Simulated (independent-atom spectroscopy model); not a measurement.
# Data sheet for NdBRh₃ from an independent-atom model

Density 10.322 g/cm³ (from a cell in the Crystallography Open Database); formula mass 464 g/mol; mass fractions Nd 31.1 %, B 2.3 %, Rh 66.6 %.

**X-ray fluorescence.** Simulated primary fluorescence of a thick homogeneous sample (Sherman equation, xraylib cascade cross sections); no secondary enhancement or detector response. Only a fixed set of main lines is modelled (Kα, Kβ; from Sc Lℓ, Lη, Lα, Lβ1-4,6,15, Lγ1-3; from Gd Mα and Mβ, which are rough), and Siegbahn partners within 80 eV are merged at their weighted mean. Lines under 1 keV or 0.3 % are left out.

Conditions: 30 keV photons, incidence 30°, take-off 60° from the surface.

```tsv
energy (keV)	assignment	relative intensity	depth (μm)
2.696	Rh Lα1,2	0.56	0.96
20.074	Rh Kα2	52.5	13
20.216	Rh Kα1	100.0	13
22.715	Rh Kβ1,3	29.3	14
23.172	Rh Kβ2	4.9	14
```

The depth is the 1/e sampling depth of each line in this geometry.

**Electron-excited X-ray lines.** Line intensities are computed for a thin foil, without absorption or detector efficiency. Only a fixed set of main lines is modelled (Kα, Kβ; from Sc Lℓ, Lη, Lα, Lβ1-4,6,15, Lγ1-3; from Gd Mα and Mβ, which are rough), and Siegbahn partners within 80 eV are merged at their weighted mean. Lines under 0.5 % are left out.

Conditions: 200 keV beam, spectrum up to 20 keV.

| energy (keV) | assignment | relative intensity |
| --- | --- | --- |
| 0.183 | B Kα1,2 | 9.4 |
| 2.377 | Rh Lℓ | 3.7 |
| 2.519 | Rh Lη | 1.1 |
| 2.696 | Rh Lα1,2 | 100.0 |
| 2.834 | Rh Lβ1 | 36.3 |
| 2.906 | Rh Lβ3,4 | 8.5 |
| 2.923 | Rh Lβ6 | 0.69 |
| 3.001 | Rh Lβ2,15 | 6.7 |
| 3.144 | Rh Lγ1 | 2.5 |
| 3.364 | Rh Lγ2,3 | 1.5 |
| 4.633 | Nd Lℓ | 1.2 |
| 5.228 | Nd Lα1,2 | 29.9 |
| 5.722 | Nd Lβ1 | 13.1 |
| 5.723 | Nd Lβ4 | 2.0 |
| 5.829 | Nd Lβ3 | 2.9 |
| 6.090 | Nd Lβ2,15 | 4.9 |
| 6.604 | Nd Lγ1 | 2.2 |
| 6.894 | Nd Lγ2,3 | 1.2 |

**X-ray optical constants.** Computed refractive index n = 1 − δ + iβ (Henke tables, independent atoms, no near-edge structure). The attenuation length counts photoabsorption alone, and no critical angle is given where β exceeds 0.3 δ.

```tsv
hν (eV)	δ	β	attenuation length (μm)	critical angle (°)
91.84	8.451e-02	2.363e-02	0.0455	23.6
110	4.710e-02	8.907e-03	0.101	17.6
237	1.094e-02	3.709e-03	0.112	–
676.8	2.540e-03	1.599e-03	0.0911	–
1486.7	6.886e-04	2.304e-04	0.288	–
1760	5.132e-04	1.359e-04	0.413	1.84
5414.7	6.050e-05	8.184e-06	2.23	0.630
6930.3	3.696e-05	5.109e-06	2.79	0.493
8090	2.785e-05	3.118e-06	3.91	0.428
22162.9	3.611e-06	7.329e-08	60.7	0.154
```

The total electron density is 2.68 per Å³.
